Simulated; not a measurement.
Input:

PbS:
```xyz
2
Lattice="0.0000 3.2716 3.2716 3.2716 0.0000 3.2716 3.2716 3.2716 0.0000" Properties=species:S:1:pos:R:3 pbc="T T T"
S      1.6358     1.6358     1.6358
Pb     0.0000     0.0000     0.0000
```

This is the PBEsol-relaxed structure. x, y and z are the axes in which the lattice vectors are written.

All from PBEsol in a plane-wave PAW code, unless another level is named. Give the bulk modulus (Birch–Murnaghan fit).

38.9 GPa.

What about the highest zone-centre frequency (without LO–TO term)?

178 cm⁻¹.

And the piezoelectric stress constants (proper, relaxed ions, C/m²)?

e14 = e25 = e36 = -0.37.

Predict the elastic constants (relaxed ions, GPa).

C11 = 40.5, C12 = 38.1, C44 = -7.6.

Space group F-43m (zinc blende). The start of the workflow was typed in or built on a structure type; neither database checked (COD, Materials Project) lists it. It is not the phase usual at ambient conditions (space group No. 225). The cell was relaxed with PBEsol under the symmetry of its start. At this level the phase is mechanically unstable. Spin–orbit coupling is left out wherever it is not named.

Potentials: the earlier of the program's two PAW sets. The files were generated under PBE; for other functionals the program regenerates the frozen cores, and for LDA and PBEsol the local potential too.
